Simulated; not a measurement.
# rocksalt-structured FrCl, explained

Computed with an electronic-structure code (plane waves, PAW, 600 eV cutoff): PBE, scalar-relativistic, no spin polarisation, Γ-centred 6×6×6 mesh, 0.05 eV Gaussian smearing; PAW files: the program's generated set soft_2.

The structure was built from a prototype; whether the compound forms in it isn't claimed.

The relaxed structure (symmetry read at 0.01 Å). The structure is cubic, space group Fm-3m (No. 225). The conventional cell has a = 7.229 Å, b = 7.229 Å, c = 7.229 Å, α = 90.00°, β = 90.00°, γ = 90.00°. Around Fr (site symmetry m-3m) lie 6 Cl at 3.61 Å. Around Cl (site symmetry m-3m) lie 6 Fr at 3.61 Å. (Neighbours are counted to 15 % beyond the shortest distance.)

Results at this level of theory:

```
Volume                                                : 47.21 Å³/atom
Band gap                                              : 4.22 eV
Smallest direct gap                                   : 4.35 eV
Bader charges                                         : Fr 0.86; Cl -0.86 e
Formation energy from the elements (0 K, uncorrected) : -1.93 eV/atom
Bulk modulus (Birch–Murnaghan)                        : 11.7 GPa
Pressure derivative B0′                               : 5.2
Shear modulus (Hill)                                  : 5.6 GPa
Young's modulus                                       : 14.4 GPa
Poisson's ratio                                       : 0.29
Elastically stable                                    : yes
```

Formal charges Fr⁺, Cl⁻ balance and leave closed shells on every ion, so a band insulator is expected, and the gap is 4.22 eV.

It is indirect: 4.22 eV, against 4.35 eV for the smallest direct gap. Within 0.6 eV of the edges the projected states are 95 % Cl 3p at the top of the valence band and 85 % Fr 7s at the bottom of the conduction band. Crossing the gap moves an electron from the anion's filled p shell to the metal's empty orbitals, as in ionic insulators.

Q: What fixes the bond lengths?

A: Shannon's ionic radii give a check on the bond lengths: Fr⁺ with 6 neighbours 1.80 Å + Cl⁻ 1.81 Å = 3.61 Å against a computed mean of 3.61 Å. Sums and bonds agree within 3 %, so ion sizes set the bond lengths.

Q: How ionic is it?

A: Bader charges against formal ones: Fr +0.86 (+1), Cl −0.86 (−1). The cations give up 86 % of the formal charge; Bader charges stay under formal ones because the anions' density reaches into the cations' basins, though a share this high marks a strongly ionic bond.

Q: How stiff is it, in energy terms?

A: B0·V0 = 11.7 GPa × 47.25 Å³ = 3.44 eV/atom sets the scale: near the minimum ΔE ≈ ½ B0 V0 x², with x = V/V0 − 1, and a pressure of 0.12 GPa squeezes the volume by about 1 %. At the ends of the curve: x = −5.6 % predicts 5.4 meV/atom and the run gives 6.0; x = +9.9 % predicts 16.9 meV/atom and the run gives 13.9. Compression costs more and expansion less than the parabola says, since the crystal stiffens as it shrinks; B0′ measures that.

Q: Which Debye temperature follows from the elastic moduli?

A: K = 11.7 GPa and G = 5.6 GPa (Hill). With a density of 4.545 g/cm³ (mean mass 129.2 u, 47.21 Å³/atom), K = 11.72 and G = 5.58 GPa from the unrounded constants, v_l = √((K + 4G/3)/ρ) = 2050 m/s and v_t = √(G/ρ) = 1110 m/s. The mean [(1/v_l³ + 2/v_t³)/3]^(−1/3) is 1240 m/s, and θ_D = (ħ/k_B)(6π²/V)^(1/3) v_m ≈ 102 K, with V the volume an atom.

Semilocal functionals underestimate band gaps, commonly by a third or more. For elements this heavy, spin–orbit coupling would shift levels and gaps; it isn't included here.

Wall-clock times with 2 atoms in the input, where recorded: PBE single point (8 runs), 1.5 to 9.6 s each; PBE elastic-constant run, 12 s. They ran on 2 threads of Arm Neoverse V2. Launch command: `dft run input.yaml --threads 2 --pin off --max-ram 3072MiB --backend cpu --events-out ev --progress --plain --runs-dir out`. Each time covers all that its run computed. The hosts were shared, and the program was a development build.
